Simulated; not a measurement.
BAs (zinc blende, F-43m) under volume change, plane-wave PAW PBEsol, scaled uniformly.

| V (Å³/atom) | E − E(relaxed) (meV/atom) | P (GPa) | gap on the k-mesh (eV) |
|---|---|---|---|
| 12.330 | 56.3 | 16.02 | 0.98 |
| 12.736 | 23.7 | 9.84 | 1.02 |
| 13.143 | ___ | ___ | ___ |
| 13.549 | 0.0 | -0.01 | 1.08 |
| 13.955 | 5.1 | -3.91 | 1.11 |
| 14.362 | 19.4 | -7.27 | 1.14 |
| 14.768 | ___ | ___ | ___ |

**Question.** What belongs in the gaps?

**Answer.** 
- 13.143, E − E(relaxed) (meV/atom): 5.6
- 13.143, P (GPa): 4.54
- 13.143, gap on the k-mesh (eV): 1.05
- 14.768, E − E(relaxed) (meV/atom): 41.6
- 14.768, P (GPa): -10.14
- 14.768, gap on the k-mesh (eV): 1.16

**Question.** What does a third-order Birch–Murnaghan fit give for V₀, B₀ and B′?

**Answer.** V₀ = 13.55 Å³/atom, B₀ = 140 GPa, B′ = 4.1.

**Question.** How does the gap respond to pressure near equilibrium?

**Answer.** dE_g/d ln V ≈ 1.0 eV, so dE_g/dP = −(dE_g/d ln V)/B₀ ≈ -7.0 meV/GPa (for the gap sampled on this mesh).

The cell was relaxed with PBEsol under the symmetry of its start. Spin–orbit coupling is left out wherever it is not named.

Potentials: the later of the program's two PAW sets.
